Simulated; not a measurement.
The following input was run with an electronic-structure code.

```yaml
crystal:
  lattice:
    - [4.0716743773, -0.0142043923, 0.0469289656]
    - [-2.0481385531, 3.6316139848, -0.0325725728]
    - [0.0637560297, -0.0142881817, 5.4986160097]
  atoms:
    - { symbol: Sb, position: [0.6882505713, 0.3310653133, -0.0363829431] }
    - { symbol: Bi, position: [-0.0286879084, -0.0487554692, 0.5188686781] }
    - { symbol: Pd, position: [0.3467902033, 0.7379231795, 0.7327089512] }
    - { symbol: Pd, position: [0.326979086, 0.6464308905, 0.2848070705] }
basis:
  ecutwfc: 420
kpoints:
  mp_grid: { grid: [10, 10, 8] }
hamiltonian:
  xc: pbesol
scf:
  occupations: { method: gaussian, width: 0.1 }
output:
  forces: true
  stress: true
  eigenvalues: true
```

It can be run as
```bash
dft run input.yaml --threads 1 --pin off --backend cpu --events-out ev --progress --plain --runs-dir out  # memory cap (--max-ram) not shown
```

Theory: DFT PBEsol, scalar-relativistic, plane waves, PAW.

Abridged output (iterations and final results):

```
SCF iter   1: F=—  HF=-32463.416105 eV  |F-HF|=—  |Δ(HF+E_count)|=         —  Δρ=7.46e-3  dr2=5.24e-2  ethr=1.77e-3  ⟨swp⟩=7.0  Hψ=66945  notcnv=0  defer=68
SCF iter   2: F=—  HF=-32463.414024 eV  |F-HF|=—  |Δ(HF+E_count)|=   2.08e-3  Δρ=6.49e-3  dr2=3.11e-2  ethr=7.95e-5  ⟨swp⟩=2.0  Hψ=33965  notcnv=0  defer=775
SCF iter   3: F=—  HF=-32463.405981 eV  |F-HF|=—  |Δ(HF+E_count)|=   8.04e-3  Δρ=8.82e-4  dr2=5.56e-4  ethr=4.71e-5  ⟨swp⟩=2.9  Hψ=27967  notcnv=0  defer=775
SCF iter   4: F=—  HF=-32463.405908 eV  |F-HF|=—  |Δ(HF+E_count)|=   7.36e-5  Δρ=2.45e-4  dr2=8.14e-5  ethr=8.43e-7  ⟨swp⟩=2.4  Hψ=28188  notcnv=0  defer=775
SCF iter   5: F=—  HF=-32463.405894 eV  |F-HF|=—  |Δ(HF+E_count)|=   1.38e-5  Δρ=8.89e-5  dr2=9.66e-6  ethr=1.23e-7  ⟨swp⟩=2.1  Hψ=18568  notcnv=0  defer=775
SCF iter   6: F=—  HF=-32463.405893 eV  |F-HF|=—  |Δ(HF+E_count)|=   5.80e-7  Δρ=2.51e-5  dr2=6.95e-7  ethr=1.46e-8  ⟨swp⟩=2.0  Hψ=20847  notcnv=0  defer=775
SCF iter   7: F=—  HF=-32463.405893 eV  |F-HF|=—  |Δ(HF+E_count)|=   1.68e-8  Δρ=8.40e-6  dr2=1.03e-7  ethr=1.52e-10  ⟨swp⟩=9.8  Hψ=74085  notcnv=0
SCF iter   8: F=-32463.405893 eV  HF=-32463.405893 eV  |F-HF|=2.53e-9  |Δ(HF+E_count)|=   1.24e-9  Δρ=2.62e-6  dr2=8.22e-9  ethr=1.52e-10  ⟨swp⟩=4.4  Hψ=53067  notcnv=0
SCF 1 converged in 8 iterations: F = -32463.405893 eV  dr2 = 8.22e-9
SCF converged after 8 iterations
Free energy (F): -32463.405893 eV
Harris-Foulkes:  -32463.405893 eV  (|F-HF|=2.53e-9)
Internal energy: -32463.397493 eV  (E = F + TS)
E sigma→0 (E₀):  -32463.401693 eV
Entropy (-TS):   -0.008401 eV (-2.100 meV/atom)
Fermi energy:    15.887158 eV
--- Per-component energies (eV) ---
  E_band       = -555.238655
  E_kinetic    = 1552.553656
  E_local      = -7450.472826  (includes V_loc(G=0)·N_el)
  E_nonlocal   = 1368.261437
  E_hartree    = 3046.160326
  E_xc         = -627.620078
  E_vxc        = -669.340026  (∫ρ·V_xc dr)
  E_paw        = -22384.262904  (= ΣΔE_a)
  E_vpaw       = -1448.565902  (= ΣTr[D̂ρ^β])
  E_aug_tail   = -0.000058  (compensation charges beyond the density's cutoff)
  E_ewald      = -7969.043703
  E_core_change = 1.026657  (= ΣΔE_core)
  E_smearing   = -0.008401  (= −TS)
--- Forces (eV/Å), atoms counted from 1 ---
  atom   1  Sb    -0.59516626     1.04788785     1.85175632
  atom   2  Bi    -0.42770734     2.45707618    -2.21142374
  atom   3  Pd     0.89360747    -2.32988571     4.03294559
  atom   4  Pd     0.12926977    -1.17507100    -3.67328398
--- Stress (GPa, compression-positive) ---
       20.934209       0.582092       0.004385
        0.582092       8.447122       1.873616
        0.004385       1.873616      16.808310
  P = ⅓ Tr σ = 15.3965 GPa (153.965 kbar)
--- Band table (eV; the first three rows and the last of 404) ---
  k-point 0: bands = ["-69.3403", "-68.5909", "-35.2538", "-35.1549", "-35.0987", "-34.4201", "-34.3905", "-34.3018", "-13.2213", "-13.2141", "-13.2090", "-13.1972", "-13.1864", "-7.2142", "-7.1942", "-7.1799", "-7.1500", "-7.1412", "2.6471", "6.5402", "9.6532", "10.1976", "10.5563", "11.0072", "11.5488", "11.6351", "12.5721", "12.7806", "13.4720", "13.5307", "15.6248", "16.5999", "17.0409", "17.8009", "18.9908", "19.4673", "19.8746", "20.7090", "21.8885", "23.0780"]
  k-point 1: bands = ["-69.3403", "-68.5909", "-35.2538", "-35.1531", "-35.0986", "-34.4206", "-34.3916", "-34.3022", "-13.2213", "-13.2141", "-13.2090", "-13.1972", "-13.1864", "-7.2142", "-7.1941", "-7.1799", "-7.1501", "-7.1411", "2.6973", "6.3133", "9.8609", "10.2398", "10.6363", "11.0688", "11.5589", "11.6881", "12.5150", "12.7239", "13.3961", "13.4611", "15.5547", "16.7493", "16.9776", "17.8956", "18.9365", "19.3339", "19.5656", "21.1915", "21.9156", "23.0243"]
  k-point 2: bands = ["-69.3402", "-68.5909", "-35.2538", "-35.1488", "-35.0985", "-34.4217", "-34.3944", "-34.3032", "-13.2212", "-13.2141", "-13.2090", "-13.1972", "-13.1863", "-7.2143", "-7.1941", "-7.1798", "-7.1503", "-7.1408", "2.8332", "5.8358", "10.1996", "10.3635", "10.8488", "11.2657", "11.5657", "11.8353", "12.3982", "12.6143", "13.2414", "13.3073", "15.2879", "16.8246", "17.1791", "17.8475", "18.7522", "18.9595", "19.8791", "21.5631", "22.0830", "22.8994"]
  k-point 403: bands = ["-69.3401", "-68.5909", "-35.2556", "-35.1419", "-35.0987", "-34.4249", "-34.3990", "-34.3050", "-13.2226", "-13.2110", "-13.2035", "-13.1964", "-13.1849", "-7.2339", "-7.1847", "-7.1666", "-7.1458", "-7.1285", "4.1300", "6.0925", "9.6652", "10.2235", "10.9230", "11.1148", "11.8552", "12.0660", "12.1282", "12.5991", "12.8965", "13.1932", "13.4800", "13.6605", "15.8799", "16.8189", "17.5627", "17.8228", "20.5153", "20.8157", "23.4078", "23.6777"]
```

The run converged.

Spin–orbit coupling is left out, which can shift energies with elements as heavy as these.

Time and hardware: the PBEsol single point behind this (4 atoms in its input) took 55 s on one thread (processor not recorded). The program was a development build.
